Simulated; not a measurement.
CrIr₃:
```yaml
crystal:
  lattice:
    - [3.77706, 0.00000, 0.00000]
    - [0.00000, 3.77706, 0.00000]
    - [0.00000, 0.00000, 3.77706]
  atoms:
    - { symbol: Cr, position: [0.00000, 0.00000, 0.00000] }
    - { symbol: Ir, position: [0.00000, 0.50000, 0.50000] }
    - { symbol: Ir, position: [0.50000, 0.00000, 0.50000] }
    - { symbol: Ir, position: [0.50000, 0.50000, 0.00000] }
```

Relaxed with PBEsol. The run started spin-polarised and ended ferrimagnetic, with a net moment of -1.20 μB per cell (↓ is the majority spin). Special points in fractions of this cell's reciprocal vectors: Γ (0.000, 0.000, 0.000); X (0.000, 0.500, 0.000); M (0.500, 0.500, 0.000); R (0.500, 0.500, 0.500).

Q: List the band energies nearest the Fermi level at these points for DFT-PBEsol with PAW potentials.

A: In eV from the Fermi level; about four levels below and three above (degenerate sets whole), none deeper than 8.9 eV; points with the same levels are listed once.

| k | below | above |
|---|---|---|
| Γ ↑ | -2.77 -2.77 -2.77 -0.32 -0.32 | 1.40 2.02 2.02 2.02 |
| X ↑ | -2.39 -1.55 -1.55 -1.42 | 0.17 0.21 0.21 |
| M ↑ | -2.17 -1.82 -1.10 -0.89 | 0.58 0.58 0.67 |
| R ↑ | -0.45 -0.28 -0.28 -0.28 | 1.41 1.41 1.41 |
| Γ ↓ | -2.96 -2.96 -2.96 -0.58 -0.58 | 1.08 1.08 1.46 |
| X ↓ | -1.34 -0.81 -0.81 -0.74 | 0.20 0.30 1.53 |
| M ↓ | -0.99 -0.73 -0.46 -0.46 | 2.46 3.16 3.56 3.56 |
| R ↓ | -0.42 -0.42 -0.42 -0.40 | 1.14 1.14 1.15 1.15 1.15 |

Space group Pm-3m (Cu3Au type). The workflow started from a Materials Project entry (that database holds measured and hypothetical structures alike); the Crystallography Open Database copy checked does not list it. With Cr and Ir taken as one species the cell has the higher symmetry Fm-3m, so it may be an ordered model of a mixed-site phase. Its standing as an ambient phase is unchecked. Symmetry was held in the PBEsol relaxation; whether a distortion lowers the energy is not shown. Magnetic state: ferrimagnetic (Cr moments parallel, small Ir moments opposed to them), chosen from 4 collinear starts compared on coarse meshes (ties went to the first, and starts can fall back to one state), not a proven ground state. Point labels follow the simple cubic cell of the run. Spin–orbit coupling is left out wherever it is not named.

Potentials: the later of the program's two PAW sets.
